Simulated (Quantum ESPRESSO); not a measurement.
```xyz
5
Lattice="4.7117 0.0000 0.0000 0.0000 4.7117 0.0000 0.0000 0.0000 4.7117" Properties=species:S:1:pos:R:3 pbc="T T T"
Ca     2.3558     0.0000     2.3558
Ca     0.0000     2.3558     2.3558
Ca     2.3558     2.3558     0.0000
P      0.0000     0.0000     0.0000
N      2.3558     2.3558     2.3558
```
The geometry is a computed Materials Project entry, not a measured one. It is Ca3PN in Pm-3m; whether this form has been observed was not checked. Stability against distortions was not tested.

With PBE (a modified build of Quantum ESPRESSO; gradients by PAW reconstruction on its ground state; JTH PAW datasets, 25 Ha):

| quantity | PBE |
|---|---|
| Vzz Ca (a.u.) | -1.142 |

Cores are frozen. Ca had no test against all-electron runs. The structure is static (0 K, no zero-point motion).

What does the LDA, on its own JTH datasets and the same geometry, give?


```tsv
quantity	LDA	LDA − PBE
Vzz Ca (a.u.)	-1.175	-0.033
```
